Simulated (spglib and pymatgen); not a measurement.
Film: CaIn2, P6₃/mmc (No. 194), a = b = 4.9034 Å, c = 7.8114 Å, α = β = 90.00°, γ = 120.00°.

Substrate: AlN, P6₃mc (No. 186), a = b = 3.1286 Å, c = 5.0170 Å, α = β = 90.00°, γ = 120.00°; face (100).

Problem. How well do low-index faces of CaIn2 match AlN (100)? Give a small common cell within about 3 % in length and 1 % in angle.

Solution. Several could match; the one computed here: lattice matching after Zur and McGill, cells up to 250 Å², about 3 % in length and 1 % in angle, strain as put on the film; geometry alone, chemistry at the interface ignored.

| film face | film meshes | substrate meshes | area (Å²) | side 1 (Å) | side 2 (Å) | angle (°) | strain 1 (%) | strain 2 (%) |
|---|---|---|---|---|---|---|---|---|
| (001) | 6 | 8 | 125.6 | 5.02 | 25.03 | 90.0 | +2.3 | -1.8 |
| (100) | 2 | 5 | 78.5 | 5.02 | 15.64 | 90.0 | +2.3 | +0.1 |
| (110) | 3 | 13 | 204.0 | 8.02 | 25.44 | 89.2 | +2.7 | -0.1 |
| (101) | none | – | – | – | – | – | – | – |

AlN: Coordinates from mp-661 of the Materials Project (computed, not measured).

Coordinates from mp-21068 of the Materials Project (computed, not measured). By spglib and pymatgen, symprec 0.01 Å.
